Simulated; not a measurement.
## Property card for Sn$_{2}$Pt

Sn2Pt:
```cif
data_Pt2Sn4
_chemical_formula_sum 'Sn4 Pt2'
_space_group_name_H-M_alt 'P 1'
_space_group_IT_number 1
_cell_length_a 5.79903
_cell_length_b 5.79903
_cell_length_c 5.79903
_cell_angle_alpha 60.000
_cell_angle_beta 60.000
_cell_angle_gamma 60.000
loop_
_space_group_symop_operation_xyz
  'x, y, z'
loop_
_atom_site_label
_atom_site_type_symbol
_atom_site_fract_x
_atom_site_fract_y
_atom_site_fract_z
_atom_site_occupancy
Sn1 Sn 0.62500 0.62500 0.62500 1
Sn2 Sn 0.12500 0.62500 0.62500 1
Sn3 Sn 0.62500 0.12500 0.62500 1
Sn4 Sn 0.62500 0.62500 0.12500 1
Pt1 Pt 0.25000 0.25000 0.25000 1
Pt2 Pt 0.00000 0.00000 0.00000 1
```

Space group Fd-3m (No. 227), cubic Laves (MgCu2 type); conventional cell a = b = c = 8.201 Å, α = β = γ = 90.00°.

Method: PBEsol in a plane-wave PAW code. The cell and atoms are relaxed at this level. Other levels are named where they apply.

**Cell and energy**

```json
{
  "volume_per_atom": "22.98 Å³",
  "density": "10.42 g/cm³",
  "Formation energy from the elements (no fitted shifts)": "0.67 eV/atom"
}
```

**Electronic structure**

```json
{
 "electronic_character": "metallic (no gap)",
 "Density of states at the Fermi level": "0.41 states/eV per atom (mean over ±0.08 eV)"
}
```

The cell is a constructed one: a structure type filled with these elements; neither database checked (COD, Materials Project) lists it. COD files the formula under space group No. 225, so this cell is another polymorph or a model. Whether it is the stable phase at ambient conditions was not checked. The PBEsol relaxation kept the symmetry of its start; whether a distortion lowers the energy is not shown. No spin polarisation was allowed. The references are the lowest solids computed at this level, not always the standard phases. Spin–orbit coupling is left out wherever it is not named.

Potentials: the earlier of the program's two PAW sets. The files were generated under PBE; for other functionals the program regenerates the frozen cores, and for LDA and PBEsol the local potential too.
